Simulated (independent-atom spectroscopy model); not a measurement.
## Electron backscattering and penetration of Pr₅S₉

Material: Pr₅S₉, density 5.016 g/cm³ (from a DFT-relaxed cell). Monte Carlo simulation with 6000 electron tracks, free-atom Dirac elastic cross sections and the Joy-Luo stopping power; no straggling, secondaries or channelling.

Beam tilt 60° from the normal.

```
beam (keV)  backscatter coefficient  mean exit energy / beam energy  depth holding 99 % of tracks (nm)  median deposition depth (nm)  radius holding 90 % of exits (nm)
         5                     0.53                            0.77                                180                            46                                120
         7                     0.53                            0.78                                310                            77                                190
        20                     0.57                            0.80                               1700                           430                               1000
```

Run: 0.79 s of CPU time on 1 thread of Intel(R) Xeon(R) Processor @ 2.60GHz (shared host), peak memory 0.87 GiB.
